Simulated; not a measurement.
CrB-type CmGe

Method: PBE+U (U_eff = 4 eV on Cm 5f), scalar-relativistic; collinear spin; PAW, 420 eV, Γ-centred 8×8×8 mesh, 0.05 eV Gaussian smearing. The datasets are the program's generated set soft_2.

```
CELL_PARAMETERS angstrom
2.17476 -5.52313 0.00000
2.17476 5.52313 0.00000
0.00000 0.00000 4.07051
ATOMIC_POSITIONS crystal
Cm 0.85870 0.14130 0.25000
Cm 0.14130 0.85870 0.75000
Ge 0.58039 0.41961 0.25000
Ge 0.41961 0.58039 0.75000
```

The cell came from substitution into a structure type; whether the compound takes it is for experiment to say.

Magnetic state: ferromagnetic, site spin moments Cm 7.01 μB.

Path: Γ–Y–C0 | Σ0–Γ–Z–A0 | E0–T–Y | Γ–S–R–Z–T, with Γ = (0.000, 0.000, 0.000), Y = (-0.500, 0.500, 0.000), C0 = (-0.289, 0.711, 0.000), Σ0 = (0.289, 0.289, 0.000), Z = (0.000, 0.000, 0.500), A0 = (0.289, 0.289, 0.500), E0 = (-0.289, 0.711, 0.500), T = (-0.500, 0.500, 0.500), S = (0.000, 0.500, 0.000), R = (0.000, 0.500, 0.500) in reciprocal vectors of the calculation's cell.

Q: Is it a metal or an insulator, and if it has a gap, where are the band edges on this path?

A: A metal: bands cross the Fermi level.

Bands as a text map, energy in eV from the Fermi level (dashes), each leg drawn with the same width, + spin up, o spin down, # both:
```
  2.86 |###ooo#oooooooooo####oooo  +   oooooooooo##ooooo###+    oooo#ooo
  2.57 |oo####ooooooo##o#ooo#o#oooooooooo#oo##o##ooooo##ooo##oooooo###oo
  2.29 |#ooo####o####ooo####ooo#ooo###ooooo#oo#o####o#ooo##oo#oo###ooooo
  2.00 |##oo ##o###  oo#o##o  oo#        o##oooo###o####++#ooo##oooooo##
  1.71 |o#+##o## ++###o#oooo  #  ##ooo    o#o#o#oooo+   o#o          #oo
  1.43 |ooo#+++#+    #+  ooo+#        #  o+o# +++oo o#ooo             ++
  1.14 |++#++++ o ooo # o + o          oo+ + ## ++ #+ ###o              
  0.86 |o ##oo  +o   #+o+#o#+          +    ##+ooo# ##    o             
  0.57 |##    o  oo###o#+##o       oooooo    +#  ##+ #+++  o            
  0.29 |  o    +o++++  +   +oo          +ooo+ #     # ooo   oo        oo
  0.00 |++-o---o-#+++---#+++o-o---o-----+--o-----++#+----#oo---------o--
 -0.29 |  +    o +   ++    o#    o     + + +ooo      +++  +   o     o   
 -0.57 |   +ooo #           ++ oo     +   ++ # oo       ++ +   ooooo  ++
 -0.86 |oooo+  ##       ooo+ o#   ++++         # ooo        ++       +  
 -1.14 |+   o##+       oo++  +   +          #+  #++oo     ++  +    ++   
 -1.43 |o###o##       #++#o  +o++   ooooooo#o####o#+#o    oo   ++++  ooo
 -1.71 |######## # ooo o###o o+ooooo+++++++++   ###o++ooo  +ooooooooo+++
 -2.00 |       o#o#+++ #   ##o#    +           #    # +++o+  ++     +   
 -2.29 |  ooooo#+#oooo#+    o+#++++          o#oo    #ooo#oo+  +++++    
 -2.57 |oo +++++  +++#o  ooo+     o          + ++oo   +++##+            
 -2.86 |+++     o  +++    ++o   o#+o        o    +   +ooo +ooooo        
 -3.14 |        +     +  +  +  #+  +oo      + o   +      + +++++###o    
 -3.43 |         o      o             o       +    o  +++ o+       +o   
 -3.71 |                     ##     ++ o   o       +      +         +   
 -4.00 |         +o     +             + ooo+        o    o           ooo
 -4.29 |           oo  o               ++++o o      +o###+           +++
 -4.57 |          +  oo+                   + +       +                  
 -4.86 |           ++++                     o                           
        Γ    Y     CΣ     Γ    Z    AE    T     YΓ     S    R    Z     T
```

These numbers lack spin–orbit coupling. The run wasn't fully tested for a lower electronic state. Site moments are of spin, integrated over atomic spheres.

The run behind this (4 atoms in its input, 2 SCF iterations) took 52 s of wall time on 2 threads (processor not recorded). The program was a development build.
